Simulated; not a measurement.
Input file for the program:

Input:
```yaml
crystal:
  lattice:
    - [4.8089709973, 0.0, 0.0]
    - [0.0, 4.8089709973, 0.0]
    - [0.0, 0.0, 4.8089709973]
  atoms:
    - { symbol: C, position: [0.0, 0.0, 0.0] }
    - { symbol: C, position: [0.5, 0.5, 0.5] }
    - { symbol: C, position: [0.1779812074, 0.1779812074, 0.1779812074] }
    - { symbol: C, position: [0.3220187926, 0.3220187926, 0.3220187926] }
    - { symbol: C, position: [0.1779812074, 0.8220187926, 0.8220187926] }
    - { symbol: C, position: [0.3220187926, 0.6779812074, 0.6779812074] }
    - { symbol: C, position: [0.8220187926, 0.1779812074, 0.8220187926] }
    - { symbol: C, position: [0.6779812074, 0.3220187926, 0.6779812074] }
    - { symbol: C, position: [0.8220187926, 0.8220187926, 0.1779812074] }
    - { symbol: C, position: [0.6779812074, 0.6779812074, 0.3220187926] }
kpoints:
  mp_grid: { grid: [6, 6, 6] }
  band_path:
    path:
      - [[0.0, 0.0, 0.0], [0.0, 0.5, 0.0], [0.5, 0.5, 0.0], [0.0, 0.0, 0.0], [0.5, 0.5, 0.5], [0.0, 0.5, 0.0]]  # Γ-X-M-Γ-R-X
      - [[0.5, 0.5, 0.5], [0.5, 0.5, 0.0]]  # R-M
      - [VBM, CBM]
    npoints: 18
hamiltonian:
  xc: r2scan
  pseudopotentials: { kind: paw }
scf:
  n_extra_bands: 20
  convergence: { dr2_threshold: 0.0000000001 }
  occupations: { method: fixed }
checkpoint: { write: static.run }
output:
  forces: true
  stress: true
  eigenvalues: true
  cutoff_correction: 700 eV
  dos:
    e_range: [-15.0, 12.0]
    de: 0.05
    nscf_kmesh: { grid: [9, 9, 9] }
    projected: { site_lists: { cell: [C] } }
```

Output (shortened):

```
Pseudopotential: C, paw, valence charge 4
Functional definition: r2SCAN
Crystal: 10 atoms, lattice volume = 111.213 Å³
Basis set: ecut = 500 eV, 2801 PW (Γ), exchange–correlation on 144×144×144 points (64 copies of the dense FFT grid, shifted against one another)
Bands: 40, of which v1, the nominal top of the filled ones, is band 20 counted from 1 (19 counted from 0)
Symmetry: 48 space group operations
Space group: Pn-3m (ITA 224), of the structure as read, at distance tolerance 4.8e-5 Å
k-points: 20 of 216
SCF iter   1: F=—  HF=-2504.334659 eV  |F-HF|=—  |Δ(HF+E_count)|=         —  Δρ=1.14e-2  dr2=1.18e-1  dr2_τ=2.04e0  ethr=1.77e-3  ⟨swp⟩=5.0  Hψ=2800  notcnv=0  defer=353
preconditioner: auto → Resta (q_TF=auto, 2.301 Å⁻¹)
SCF iter   2: F=—  HF=-2504.390012 eV  |F-HF|=—  |Δ(HF+E_count)|=   5.54e-2  Δρ=6.37e-3  dr2=3.49e-2  dr2_τ=6.28e-4  ethr=2.96e-4  ⟨swp⟩=2.9  Hψ=1394  notcnv=0  defer=356
SCF iter   3: F=—  HF=-2504.380453 eV  |F-HF|=—  |Δ(HF+E_count)|=   9.56e-3  Δρ=1.07e-3  dr2=7.80e-4  dr2_τ=2.08e-4  ethr=8.74e-5  ⟨swp⟩=2.0  Hψ=840  notcnv=0  defer=357
SCF iter   4: F=—  HF=-2504.380520 eV  |F-HF|=—  |Δ(HF+E_count)|=   6.75e-5  Δρ=4.19e-4  dr2=1.33e-4  dr2_τ=5.88e-6  ethr=1.95e-6  ⟨swp⟩=2.0  Hψ=901  notcnv=0  defer=357
SCF iter   5: F=—  HF=-2504.380638 eV  |F-HF|=—  |Δ(HF+E_count)|=   1.17e-4  Δρ=1.46e-4  dr2=1.87e-5  dr2_τ=3.72e-6  ethr=3.32e-7  ⟨swp⟩=2.0  Hψ=904  notcnv=0  defer=297
SCF iter   6: F=—  HF=-2504.380631 eV  |F-HF|=—  |Δ(HF+E_count)|=   6.84e-6  Δρ=4.77e-5  dr2=1.63e-6  dr2_τ=1.35e-7  ethr=4.66e-8  ⟨swp⟩=2.0  Hψ=752  notcnv=0  defer=288
SCF iter   7: F=—  HF=-2504.380631 eV  |F-HF|=—  |Δ(HF+E_count)|=   1.66e-7  Δρ=9.10e-6  dr2=7.56e-8  dr2_τ=8.21e-9  ethr=4.06e-9  ⟨swp⟩=2.0  Hψ=907  notcnv=0  defer=288
SCF iter   8: F=—  HF=-2504.380630 eV  |F-HF|=—  |Δ(HF+E_count)|=   2.55e-8  Δρ=9.35e-7  dr2=1.21e-9  dr2_τ=7.91e-11  ethr=1.89e-10  ⟨swp⟩=2.0  Hψ=895  notcnv=0  defer=288
SCF iter   9: F=-2504.380630 eV  HF=-2504.380630 eV  |F-HF|=1.27e-11  |Δ(HF+E_count)|=  4.64e-11  Δρ=1.89e-7  dr2=4.53e-11  dr2_τ=5.69e-12  ethr=1.00e-12  ⟨swp⟩=11.8  Hψ=4986  notcnv=0
SCF 1 converged in 9 iterations: F = -2504.380630 eV  dr2 = 4.53e-11
NSCF: frozen V_eff on 20 k-points
NSCF: frozen V_eff on 20 k-points
NSCF: frozen V_eff on 20 k-points
NSCF: frozen V_eff on 16 k-points
NSCF: frozen V_eff on 15 k-points
NSCF: frozen V_eff on 7 k-points
NSCF: frozen V_eff on 14 k-points
NSCF: frozen V_eff on 11 k-points
NSCF: frozen V_eff on 11 k-points
NSCF: frozen V_eff on 129 k-points
NSCF: frozen V_eff on 35 k-points
SCF converged after 9 iterations
Free energy (F): -2504.380630 eV
Harris-Foulkes:  -2504.380630 eV  (|F-HF|=1.27e-11)
Internal energy: -2504.380630 eV  (E = F + TS)
E sigma→0 (E₀):  -2504.380630 eV
Estimated correction to a cutoff of 700 eV: -0.019992 eV
Fermi energy:    2.375794 eV
--- Per-component energies (eV) ---
  E_band       = -194.097824
  E_kinetic    = 887.691119
  E_local      = -1633.075545  (includes V_loc(G=0)·N_el)
  E_nonlocal   = 272.980755
  E_hartree    = 474.171290
  E_xc         = -461.690707
  E_vxc        = -639.273708  (∫ρ·V_xc dr)
  E_paw        = -1008.684947  (= ΣΔE_a)
  E_vpaw       = -67.378570  (= ΣTr[D̂ρ^β])
  E_aug_tail   = 0.000044  (compensation charges beyond the density's cutoff)
  E_vtau       = 36.615700  (kinetic-family band-sum trace: ∫τ·v_τ [+ j·A + Jᵃ·Aᵃ] dr)
  E_ewald      = -1035.524903
  E_core_change = -0.247737  (= ΣΔE_core)
  E_smearing   =  0.000000  (= −TS)
  E_closure    = 0.000000  (closes the sum)
  Σ components = -2504.380630   (vs F -2504.380630, Δ=0.00e0)
  [band-id]    e_kinetic+e_local+e_nonlocal+2·e_hartree+e_vxc+e_vpaw+e_augmentation_tail+e_vtau = -194.097624   (vs E_band -194.097824, Δ=1.99e-4)
--- Forces (eV/Å), atoms counted from 1 ---
  atom   1  C      0.00000000     0.00000000     0.00000000
  atom   2  C      0.00000000     0.00000000     0.00000000
  atom   3  C      0.00056682     0.00056682     0.00056682
  atom   4  C     -0.00056682    -0.00056682    -0.00056682
  atom   5  C      0.00056682    -0.00056682    -0.00056682
  atom   6  C     -0.00056682     0.00056682     0.00056682
  atom   7  C     -0.00056682     0.00056682    -0.00056682
  atom   8  C      0.00056682    -0.00056682     0.00056682
  atom   9  C     -0.00056682    -0.00056682     0.00056682
  atom  10  C      0.00056682     0.00056682    -0.00056682
  max |Σ_I F_I| component: 2.66e-17 eV/Å
--- Stress (GPa, compression-positive) ---
       -0.002622       0.000000       0.000000
        0.000000      -0.002622       0.000000
        0.000000       0.000000      -0.002622
  P = ⅓ Tr σ = -0.0026 GPa (-0.026 kbar)
--- Band table (eV; the first three rows and the last of 20) ---
  k-point 0: bands = ["-15.2256", "-14.0313", "-11.2962", "-11.2962", "-11.2962", "-9.0821", "-6.4861", "-6.4861", "-6.4861", "-4.5129", "-4.5129", "-4.5129", "-0.9728", "-0.9728", "1.7382", "1.7382", "1.7382", "1.8054", "1.8054", "1.8054", "6.9914", …
  k-point 1: bands = ["-15.1591", "-14.1322", "-11.2902", "-11.2902", "-11.1733", "-9.3067", "-6.4825", "-6.4825", "-6.2846", "-4.6401", "-4.5505", "-4.5505", "-0.8486", "-0.7414", "1.4416", "1.6200", "1.7004", "1.7004", "1.8490", "1.8490", "6.9718", …
  k-point 2: bands = ["-14.9705", "-14.3853", "-11.2780", "-11.2780", "-10.8386", "-9.8075", "-6.4753", "-6.4753", "-5.8464", "-4.9564", "-4.6239", "-4.6239", "-0.4855", "-0.1738", "0.7827", "1.1432", "1.5990", "1.5990", "1.9661", "1.9661", "7.0002", …
  k-point 19: bands = ["-14.8739", "-14.1148", "-11.4924", "-11.4924", "-11.4924", "-8.8139", "-6.7823", "-6.7823", "-6.7823", "-4.4331", "-4.4331", "-4.4331", "0.1368", "0.1368", "0.1368", "1.0414", "1.0414", "2.3758", "2.3758", "2.3758", "7.2961", "7.2961", …
```

Cost: about 50 core-seconds (a rough figure) on shared cores.

The start of the workflow was typed in or built on a structure type; neither database checked (COD, Materials Project) lists it. It is not the phase usual at ambient conditions (space group No. 194, 227). Symmetry was held in the r²SCAN relaxation; whether a distortion lowers the energy is not shown.

Potentials: the later of the program's two PAW sets.

The program is a plane-wave DFT code.
